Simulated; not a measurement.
## Property card for NbO

NbO:
```yaml
crystal:
  lattice:
    - [4.21715, 0.00000, 0.00000]
    - [0.00000, 4.21715, 0.00000]
    - [0.00000, 0.00000, 4.21715]
  atoms:
    - { symbol: Nb, position: [0.00000, 0.50000, 0.50000] }
    - { symbol: Nb, position: [0.50000, 0.00000, 0.50000] }
    - { symbol: Nb, position: [0.50000, 0.50000, 0.00000] }
    - { symbol: O, position: [0.50000, 0.00000, 0.00000] }
    - { symbol: O, position: [0.00000, 0.50000, 0.00000] }
    - { symbol: O, position: [0.00000, 0.00000, 0.50000] }
```

Space group Pm-3m (No. 221); conventional cell a = b = c = 4.2171 Å, α = β = γ = 90.00°.

Method: plane-wave PAW r²SCAN. Geometry: relaxed at this level of theory. Other levels are named where they apply.

### Cell and energy

| Item | Value |
|---|---|
| Volume per atom | 12.50 Å³ |
| Density | 7.23 g/cm³ |
| Formation energy from the elements (no fitted shifts) | -2199 meV/atom |

### Electronic structure

| Item | Result |
|---|---|
| Electronic character | metallic (no gap) |
| Density of states at the Fermi level | 0.36 states/eV per atom (mean over ±0.08 eV) |
| Gap with spin–orbit coupling | none (metallic) |

### Mechanics

| Item | Value |
|---|---|
| Bulk modulus (Birch–Murnaghan fit) | 259 GPa |
| Pressure derivative B′ | 4.4 |

### Charges

| Quantity | Result |
|---|---|
| Bader charges | Nb +1.32, O -1.32 e |

The workflow started from an entry of the Crystallography Open Database (COD), which files this formula under 3 space groups. Whether it is the stable phase at ambient conditions was not checked. The r²SCAN relaxation kept the symmetry of its start; whether a distortion lowers the energy is not shown. No spin polarisation was allowed. With an odd number of electrons in the cell and no spin polarisation, the count alone makes it a metal. The references are the lowest solids computed at this level, not always the standard phases (solids in place of the gases). Scalar-relativistic: spin–orbit coupling is off unless named, which matters more the heavier the elements.

Potentials: the later of the program's two PAW sets.
